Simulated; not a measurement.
The relaxed structure here is a generated cell of SiRu: the first start was made by placing the elements on the sites of a structure type, and the end was not matched to a known phase here, so it may be hypothetical.

The end point of a relaxation of SiRu. Method: r2SCAN (plane waves to 500 eV, PAW, scalar-relativistic).

```
CELL_PARAMETERS angstrom
      3.35140     0.00000     0.00000
     -1.67570     2.90239     0.00000
      0.00000     0.00000     2.89782
ATOMIC_POSITIONS crystal
  Ru 0.00000 0.00000 0.00000
  Si 0.33333 0.66667 0.50000
```

Q: Determine the symmetry and give the standard cell with its independent sites.

A: Space group P-6m2 (No. 187); a = b = 3.3514 Å, c = 2.8978 Å, α = β = 90.00°, γ = 120.00°

| atom | site | symmetry | x | y | z |
|---|---|---|---|---|---|
| Ru | 1a | -6m2 | 0.0000 | 0.0000 | 0.0000 |
| Si | 1d | -6m2 | 0.3333 | 0.6667 | 0.5000 |

This is the AFLOW prototype AB_hP2_187_d_a (B_h, as in WC).

Q: Give the shortest distances between elements (the closest pairs, up to four, under 3.6 Å).

A: Ru–Si 2.42 Å; Ru–Ru 2.90 Å; Si–Si 2.90 Å.

- Volume per atom = 14.09 Å³
- Band gap = no gap (metallic)
- Density of states at the Fermi level = about 0.48 states/eV/atom (0.05 eV Fermi–Dirac broadening, 16×16×16 k-mesh)

The calculation was run without spin polarisation, so magnetism was not tested.

The run could not lose the symmetry of its start, so the end can be a saddle point.

All atoms sit on sites fixed by symmetry, so only the cell could relax.
